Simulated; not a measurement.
Two-dimensional TaAs4Si2, first-principles data

TaAs4Si2:
```xyz
7
Lattice="3.6872 0.0000 0.0000 -1.8436 3.1933 0.0000 0.0000 0.0000 46.0000" Properties=species:S:1:pos:R:3 pbc="T T F"
As     0.0000     2.1288    18.0343
Si     1.8436     1.0644    19.1173
As     1.8436     1.0644    21.4672
Ta     0.0000     0.0000    23.0000
As     1.8436     1.0644    24.5328
Si     1.8436     1.0644    26.8827
As     0.0000     2.1288    27.9657
```
Free-standing layer in the xy plane with vacuum along z and no interaction between images.

Method: PBE in a plane-wave PAW code. Lattice and atoms are relaxed at this level; other levels are named.

**Structure**

| Property | Value |
|---|---|
| In-plane lattice | a = 3.687 Å |
| Distance between the outermost nuclei | 9.93 Å |

**Electronic structure**

| Quantity | Value |
|---|---|
| Electronic character | metallic |
| Work function | 4.84 eV |
| Gap with spin–orbit coupling | none |

**Phonons**

| Property | Value |
|---|---|
| Highest zone-centre frequency | 55.4 meV |
| Dynamical stability at Γ | no clearly imaginary mode |

Space group P-6m2 (MA2Z4 (prismatic core, outer Z over the empty site)-type). The layer was typed in or built on a layer type; whether it exists free-standing was not checked. The cell was relaxed with PBE under the symmetry of its start. The workflow began spin-polarised and lost its moments. The cell computed holds one magnetic atom, so no antiferromagnetic order was within reach. As this level gives no gap, phonon frequencies hold no LO–TO term and depend on the k-mesh and smearing (Fermi–Dirac, 0.1 eV here). Scalar-relativistic: spin–orbit coupling is off unless named, which matters more the heavier the elements.

Potentials: the later of the program's two PAW sets.
